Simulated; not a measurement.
A: Mg2Ge (anti-fluorite), a = b = c = 6.4212 Å, α = β = γ = 90.00°
B: hypothetical PbTe (zinc blende), a = b = c = 7.3355 Å, α = β = γ = 90.00°
C: Yb (fcc, Cu type), a = b = c = 5.2236 Å, α = β = γ = 90.00°
D: NiSi2 (fluorite type, space group Fm-3m), a = 5.4445 Å, b = 5.4445 Å, c = 5.4445 Å, α = 90.00°, β = 90.00°, γ = 90.00°
E: LaB$_{6}$ (CaB6 type, space group Pm-3m), a = 4.155 Å, b = 4.155 Å, c = 4.155 Å, α = 90.00°, β = 90.00°, γ = 90.00°

Scan: energy against volume (even scaling of the relaxed cell, symmetry kept). All come from one method, each on a k mesh of its own. All were relaxed with their symmetry unable to fall. LaB6 is run without spin polarisation. NiSi2 is run without spin polarisation. PbTe was placed on the zincblende prototype; in this space group it isn't among the measured cells at hand, so it is a hypothetical phase, unless it forms under other conditions; the measured ambient cells at hand have space group No. 225. Spin-orbit coupling is left out. The relaxed volume of Yb is well below the measured one. Yb is run without spin polarisation. The f-shell state is unchecked: a lower one may exist. (This holds for the magnetic or f-shell members.)

Question: Order them by bulk modulus (fitted) (highest first) at the level PBE (plane waves to 420 eV, PAW, scalar-relativistic).

Answer: E (174 GPa), D (145 GPa), A (49.7 GPa), B (24.4 GPa), C (19.1 GPa)

(Under strain, the slope of the energy per volume gives the stress and its curvature an elastic modulus.)
